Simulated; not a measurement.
BaYAgTe3, in the lowest among the structures calculated here: Cmcm (No. 63), oS24; a = 4.4492 Å, b = 14.7934 Å, c = 11.2755 Å, α = 90.00°, β = 90.00°, γ = 90.00°; Ba 4c (0.000, 0.244, 0.750); Y 4a (0.000, 0.000, 0.000); Ag 4c (0.000, 0.469, 0.250); Te 8f (0.000, 0.360, 0.051); Te 4c (0.000, 0.081, 0.250). All values below come from PBEsol (plane waves to 420 eV, PAW, scalar-relativistic). Element references, the lowest calculated here: Ag (Fm-3m), Y (R-3m, not the ambient form), Te (P3₁21), Ba (Im-3m).

**Question.** What is the computed formation energy of this Cmcm form of BaYAgTe3 from the elements (PBEsol)?

**Answer.** -1.28 eV/atom.

Static energies, no anion corrections, no zero-point energy. Values are rounded to 0.01 eV/atom. Spin-orbit coupling is missing from these energies, which matters for elements this heavy. The compounds carry no spin polarisation.
